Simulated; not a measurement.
## Molecular dynamics: K$_{3}$As$_{4}$O$_{8}$

input.yaml:

```yaml
crystal:
  lattice:
    - [7.059177, 0.050265, 0.028101]
    - [0.052578, 7.381322, 0.065669]
    - [0.021188, 0.047335, 5.351521]
  atoms:
    - { symbol: O, position: [0.258591, 0.074816, 0.220516] }
    - { symbol: O, position: [0.72314, 0.935837, 0.738022] }
    - { symbol: O, position: [0.287515, 0.452431, 0.73762] }
    - { symbol: O, position: [0.714517, 0.547928, 0.26324] }
    - { symbol: K, position: [0.638065, 0.61575, 0.748456] }
    - { symbol: K, position: [0.333784, 0.108064, 0.734988] }
    - { symbol: K, position: [0.641161, 0.904935, 0.24658] }
    - { symbol: O, position: [0.27063, 0.742891, 0.017088] }
    - { symbol: O, position: [0.725656, 0.257741, 0.493102] }
    - { symbol: O, position: [0.757039, 0.237448, 0.993147] }
    - { symbol: O, position: [0.263946, 0.76729, 0.469365] }
    - { symbol: As, position: [0.144085, 0.884511, 0.257179] }
    - { symbol: As, position: [0.847576, 0.145838, 0.762514] }
    - { symbol: As, position: [0.147058, 0.636661, 0.756777] }
    - { symbol: As, position: [0.860016, 0.364154, 0.262424] }
kpoints:
  mp_grid: { grid: [2, 3, 4] }
magnetization:
  spin_polarized: false
scf:
  occupations: { method: cold, width: 0.15 }
  max_iter: 100
hamiltonian:
  pseudopotentials: { kind: paw }
  xc: pbe
basis:
  ecutwfc: 420
md:
  timestep: 0.5
  n_steps: 8
  ensemble: nvt_nose_hoover
  temperature: 2000.0
  initial_velocities: maxwell_boltzmann
  seed: 870658
```

Run with:

```bash
dft run input.yaml --threads 2 --pin off --max-ram 2560MiB --backend cpu --events-out ev --progress --plain --runs-dir out
```

Origin of the cell: a cell with a point defect, so it need not be a known compound.

Output (shortened):

```
SCF iter   1: F=—  HF=-28575.698952 eV  Δρ=1.27e-2  dr2=6.36e-1
SCF iter   2: F=—  HF=-28575.610710 eV  S|Δr|=    0.00e0  Δρ=6.11e-3  dr2=1.24e-1  defer=126
SCF iter   3: F=—  HF=-28575.622842 eV  S|Δr|=    0.00e0  Δρ=4.08e-3  dr2=5.81e-2  defer=126
SCF iter   4: F=—  HF=-28575.625240 eV  S|Δr|=    0.00e0  Δρ=2.72e-3  dr2=2.34e-2  defer=126
SCF iter   5: F=—  HF=-28575.623437 eV  S|Δr|=    0.00e0  Δρ=1.20e-3  dr2=4.78e-3  defer=126
[… 5 lines left out …]
SCF iter  11: F=—  HF=-28575.623148 eV  S|Δr|=    0.00e0  Δρ=3.57e-5  dr2=4.48e-6  defer=30
SCF iter  12: F=—  HF=-28575.623148 eV  S|Δr|=    0.00e0  Δρ=2.38e-5  dr2=2.31e-6  defer=30
SCF iter  13: F=—  HF=-28575.623148 eV  S|Δr|=    0.00e0  Δρ=1.68e-5  dr2=9.77e-7  defer=30
SCF iter  14: F=—  HF=-28575.623148 eV  S|Δr|=    0.00e0  Δρ=9.26e-6  dr2=3.54e-7  defer=30
SCF iter  15: F=-28575.623148 eV  HF=-28575.623148 eV  S|Δr|=    0.00e0  Δρ=4.20e-6  dr2=6.31e-8
md step     0: t =     0.00 fs  T =  2000.0 K  F+E_penalty+E_count = -28575.623148 eV  E_kin = 3.619280 eV  conserved = -28572.003868 eV  (15 SCF iters)
md step     1: t =     0.50 fs  T =  2073.1 K  F+E_penalty+E_count = -28575.755632 eV  E_kin = 3.751476 eV  conserved = -28572.004155 eV  (11 SCF iters)
md step     2: t =     1.00 fs  T =  2148.0 K  F+E_penalty+E_count = -28575.891517 eV  E_kin = 3.887084 eV  conserved = -28572.004424 eV  (11 SCF iters)
md step     3: t =     1.50 fs  T =  2222.3 K  F+E_penalty+E_count = -28576.026303 eV  E_kin = 4.021611 eV  conserved = -28572.004660 eV  (11 SCF iters)
md step     4: t =     2.00 fs  T =  2293.8 K  F+E_penalty+E_count = -28576.155945 eV  E_kin = 4.151012 eV  conserved = -28572.004855 eV  (11 SCF iters)
md step     5: t =     2.50 fs  T =  2360.6 K  F+E_penalty+E_count = -28576.277005 eV  E_kin = 4.271845 eV  conserved = -28572.005003 eV  (11 SCF iters)
md step     6: t =     3.00 fs  T =  2421.1 K  F+E_penalty+E_count = -28576.386728 eV  E_kin = 4.381347 eV  conserved = -28572.005105 eV  (11 SCF iters)
md step     7: t =     3.50 fs  T =  2474.2 K  F+E_penalty+E_count = -28576.483061 eV  E_kin = 4.477453 eV  conserved = -28572.005163 eV  (11 SCF iters)
md step     8: t =     4.00 fs  T =  2519.2 K  F+E_penalty+E_count = -28576.564621 eV  E_kin = 4.558768 eV  conserved = -28572.005182 eV  (11 SCF iters)
SCF 9 converged in 11 iterations: F = -28576.564621 eV  dr2 = 6.74e-8
SCF converged after 11 iterations
Stability not checked: this state was not tested for a lower state beside it, because cold or Methfessel-Paxton smearing, or corrected tetrahedra, fill the levels in a way that the test cannot read (fill_not_monotonic; […]
Free energy (F): -28576.564621 eV
[… 29 lines left out …]
  atom   9  O     -1.400023    -0.854302     1.441343
  atom  10  O     -2.452150     1.191543     1.929388
  atom  11  O      0.905848    -1.010643     3.101669
  atom  12  As    -1.092717     1.395700    -1.402128
  atom  13  As     2.498236    -3.548292    -2.966710
  atom  14  As     0.979082    -1.253476    -0.312041
  atom  15  As     1.067117     2.131737    -0.403142
  max |Σ_I F_I| component: 1.70e-4 eV/Å
--- MD trajectory: 8 steps, t = 0.0 → 4.0 fs ---
  final state: T = 2519.2 K   F+E_penalty+E_count = -28576.564621 eV   E_kin = 4.558768 eV
  conserved energy: peak-to-peak 1.314e-3 eV (8.760e-5 eV/atom) over 4.0 fs
```

Self-consistency was reached.


Time: 180 s of wall time on 2 CPU thread(s) of a shared host, from the program's own first density.
